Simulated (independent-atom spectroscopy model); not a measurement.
# X-ray reflectivity of ZrO₂ / SrTiO₃

Simulated: specular X-ray reflectivity by Parratt recursion with Névot-Croce roughness and Henke factors; no beam divergence or background; θ is the grazing angle of incidence, not 2θ. Photon energy 10000 eV; layers from the top.

```
 layer  density (g/cm³)  thickness (nm)  roughness of its top (nm)
  ZrO₂             5.19            17.5                       0.67
SrTiO₃             5.12       substrate                       0.95
```

(θ (°), log₁₀ R): (0.100, -0.01), (0.150, -0.02), (0.200, -0.03), (0.250, -0.15), (0.300, -1.08), (0.350, -1.53), (0.400, -1.87), (0.450, -2.16), (0.500, -2.40), (0.550, -2.62), (0.600, -2.82), (0.650, -3.02), (0.700, -3.19), (0.750, -3.37), (0.800, -3.53), (0.850, -3.69), (0.900, -3.85), (0.950, -4.00), (1.000, -4.16), (1.050, -4.31), (1.100, -4.45), (1.150, -4.60), (1.200, -4.75), (1.250, -4.90), (1.300, -5.04), (1.350, -5.19), (1.400, -5.34), (1.450, -5.49), (1.500, -5.64), (1.550, -5.79), (1.600, -5.94), (1.650, -6.09), (1.700, -6.25), (1.750, -6.41), (1.800, -6.56), (1.850, -6.72), (1.900, -6.88), (1.950, -7.05), (2.000, -7.21), (2.050, -7.38), (2.100, -7.55), (2.150, -7.72), (2.200, -7.89), (2.250, -8.06), (2.300, -8.24), (2.350, -8.42), (2.400, -8.60), (2.450, -8.79), (2.500, -8.97)

The reflectivity stays below one half from 0.3° on. Away from its ends the grid shows no minima deeper than 0.02 in log₁₀ R, and log₁₀ R is -9.0 at 2.5°.
